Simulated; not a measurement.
Consider the following.

Te2Pt:
```xyz
3
Lattice="4.0533 0.0000 0.0000 -2.0266 3.5102 0.0000 0.0000 0.0000 5.0899" Properties=species:S:1:pos:R:3 pbc="T T T"
Te     2.0266     1.1701     3.7302
Te     0.0000     2.3402     1.3596
Pt     0.0000     0.0000     0.0000
```

This is the PBE+D3(BJ)-relaxed structure.

Task: All from PBE+D3(BJ) in a plane-wave PAW code, unless another level is named. Give the electronic character.

Result: metallic (no gap).

Task: Give the density of states at the Fermi level.

Result: 0.44 states/eV per atom (mean over ±0.08 eV).

Task: And the formation energy from the elements (no fitted shifts)?

Result: -38 kJ/mol of atoms.

Task: And the gap with spin–orbit coupling?

Result: none (metallic).

Space group P-3m1. The cell was relaxed with PBE+D3(BJ) under the symmetry of its start. The run is not spin-polarised. The references are the lowest solids computed at this level, not always the standard phases. Scalar-relativistic: spin–orbit coupling is off unless named, which matters more the heavier the elements.

Potentials: the later of the program's two PAW sets.
